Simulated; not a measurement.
Here is the system:

NaTl₂MoF₆:
```cif
data_F6MoNaTl2
_chemical_formula_sum 'Na1 Tl2 Mo1 F6'
_space_group_name_H-M_alt 'P 1'
_space_group_IT_number 1
_cell_length_a 6.08164
_cell_length_b 6.08164
_cell_length_c 6.08164
_cell_angle_alpha 60.000
_cell_angle_beta 60.000
_cell_angle_gamma 60.000
loop_
_space_group_symop_operation_xyz
  'x, y, z'
loop_
_atom_site_label
_atom_site_type_symbol
_atom_site_fract_x
_atom_site_fract_y
_atom_site_fract_z
_atom_site_occupancy
Na1 Na 0.50000 0.50000 0.50000 1
Tl1 Tl 0.75000 0.75000 0.75000 1
Tl2 Tl 0.25000 0.25000 0.25000 1
Mo1 Mo 0.00000 0.00000 0.00000 1
F1 F 0.76103 0.23897 0.76103 1
F2 F 0.23897 0.76103 0.23897 1
F3 F 0.76103 0.23897 0.23897 1
F4 F 0.23897 0.76103 0.76103 1
F5 F 0.76103 0.76103 0.23897 1
F6 F 0.23897 0.23897 0.76103 1
```
The run started spin-polarised and ended ferromagnetic.

This is the r²SCAN-relaxed structure.

Question: All from r²SCAN in a plane-wave PAW code, unless another level is named. Give the electron effective mass.

Answer: 0.28, 0.69, 0.69 mₑ (principal values).

Question: Predict the band gap.

Answer: 1.72 eV (direct).

Question: Predict the valence-band maximum.

Answer: at X.

Question: What about the weight of the valence-edge state by species (Voronoi cells)?

Answer: Mo 71 %, F 29 %.

Question: And the weight of the conduction-edge state by species (Voronoi cells)?

Answer: F 48 %, Tl 42 %, Mo 7 %, Na 3 %.

Space group Fm-3m. The workflow started from a Materials Project entry (that database holds measured and hypothetical structures alike); the Crystallography Open Database files this formula in space group No. 225, but the cells were not matched. Whether it is the stable phase at ambient conditions was not checked. Symmetry was held in the r²SCAN relaxation; its stability against distortions is not shown here. The final state is ferromagnetic, chosen from 3 collinear starts compared on coarse meshes (ties went to the first, and starts can fall back to one state), not a proven ground state. Other orbital occupations within this spin state were not tried. No Hubbard U is applied. Spin–orbit coupling is left out wherever it is not named.

Potentials: the later of the program's two PAW sets.
